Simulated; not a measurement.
Al4W (space group Cm)

```yaml
crystal:
  lattice:
    - [2.62146, -8.84283, 0.00000]
    - [2.62146, 8.84283, 0.00000]
    - [-0.89790, 0.00000, 5.12413]
  atoms:
    - { symbol: Al, position: [0.14588, 0.14588, 0.51288] }
    - { symbol: Al, position: [0.50423, 0.50423, 0.15208] }
    - { symbol: Al, position: [0.58064, 0.73475, 0.68879] }
    - { symbol: Al, position: [0.73475, 0.58064, 0.68879] }
    - { symbol: Al, position: [0.69688, 0.93347, 0.21655] }
    - { symbol: Al, position: [0.93347, 0.69688, 0.21655] }
    - { symbol: Al, position: [0.05556, 0.30345, 0.80689] }
    - { symbol: Al, position: [0.30345, 0.05556, 0.80689] }
    - { symbol: Al, position: [0.45208, 0.92161, 0.58075] }
    - { symbol: Al, position: [0.92161, 0.45208, 0.58075] }
    - { symbol: Al, position: [0.77281, 0.27336, 0.07111] }
    - { symbol: Al, position: [0.27336, 0.77281, 0.07111] }
    - { symbol: W, position: [0.99145, 0.99145, 0.99367] }
    - { symbol: W, position: [0.19261, 0.46592, 0.32971] }
    - { symbol: W, position: [0.46592, 0.19261, 0.32971] }
```

E(V) scan at fixed shape, V₀ the volume above. The atoms relax within the cell's symmetry.

The numbers are results of PBEsol (plane waves to 420 eV, PAW, scalar-relativistic), not measurements. k mesh 8×8×8 (Γ-centred), Fermi-Dirac smearing 0.05 eV. Energies are smeared free energies. Compression counts positive. With the shape held, the modulus is that of even scaling; a crystal free to change shape is softer. Al4W is run without spin polarisation. Al4W was relaxed with its symmetry unable to fall. Spin-orbit coupling is left out, though W is heavy. This structure of Al4W comes from the Materials Project and wasn't matched to a measured cell, so whether it has been observed is unchecked. ΔE is measured from the relaxed starting cell. The last digit holds for this mesh only.

```csv
V (Å³/atom),ΔE (meV/atom)
14.888,24.5
15.078,15.4
15.268,8.4
15.458,3.7
15.648,0.9
15.838,0.0
16.028,0.9
16.218,3.4
16.408,withheld
16.598,13.0
16.788,19.8
```

Q: Fit a third-order Birch-Murnaghan form (E₀, V₀, B₀, B₀′ free) to the given rows and predict ΔE at V = 16.408.

A: Least squares on the 10 given rows: ΔE = E₀ + (9V₀B₀/16)·y²·[2 + (B₀′ − 4)y], y = (V₀/V)^(2/3) − 1, with V₀ = 15.837 Å³/atom, B₀ = 123.5 GPa (160.2 GPa = 1 eV/Å³; the term in eV is multiplied by 1000), B₀′ = 4.42, E₀ = 0.02 meV/atom; root-mean-square residual 0.03 meV/atom. At 16.408 the fit gives 7.5 meV/atom; the calculation gives 7.4 meV/atom, so the interpolation is off by 0.1 (+1.4 %). For the pressure the fit gives -4.0 GPa against the computed -4.1 GPa.

(Under strain, the slope of the energy per volume gives the stress and its curvature an elastic modulus.)
